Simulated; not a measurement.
TePd (CsCl type) was relaxed and computed twice (plane waves, PAW), once with PBE and once with PBEsol.

```csv
,run 1,run 2
cell,"a = b = c = 3.392 Å, α = β = γ = 90.00°","a = b = c = 3.4494 Å, α = β = γ = 90.00°"
ΔH_f (eV/atom),-0.14,-0.11
B₀ by P(V) fit (GPa),121,102
```

**Question.** Which run used which functional?

**Answer.** Run 1 is PBEsol, run 2 is PBE.

Constructed cells (a structure type filled with these elements, in neither database checked): TePd, CsCl type. All cells were relaxed under the symmetry of their starts (and spin orders); stability against distortions was not tested throughout. Named crystals with no word on spin ran without spin polarisation. Scalar-relativistic: spin–orbit coupling is off unless named, which matters more the heavier the elements.

Potentials: the earlier of the program's two PAW sets. The files were generated under PBE; for other functionals the program regenerates the frozen cores, and for LDA and PBEsol the local potential too.

The program is a plane-wave DFT code.

Formation energies count from the lowest solids of the elements computed at the same level, not from gases.
